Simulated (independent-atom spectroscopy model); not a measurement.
Dy₂NiSn₆: electron backscattering and penetration

Material: Dy₂NiSn₆, density 8.421 g/cm³ (from a DFT-relaxed cell). Monte Carlo simulation with 6000 electron tracks, free-atom Dirac elastic cross sections and the Joy-Luo stopping power; no straggling, secondaries or channelling.

Input settings:

```yaml
task: "sem"
elements: ["Dy", "Ni", "Sn"]
counts: [2, 1, 6]
density: 8.421   # g/cm^3
beam_energy: [2, 3, 50]   # keV
tilt: 0   # deg
```

Beam tilt 0° from the normal.

```csv
beam (keV),backscatter coefficient,mean exit energy / beam energy,depth holding 99 % of tracks (nm),median deposition depth (nm),radius holding 90 % of exits (nm)
2,0.39,0.73,40,11,16
3,0.39,0.73,68,19,32
50,0.43,0.75,5100,1500,2700
```

Run: 1.6 s of CPU time on 1 thread of Intel(R) Xeon(R) Processor @ 2.60GHz (shared host), peak memory 0.87 GiB.
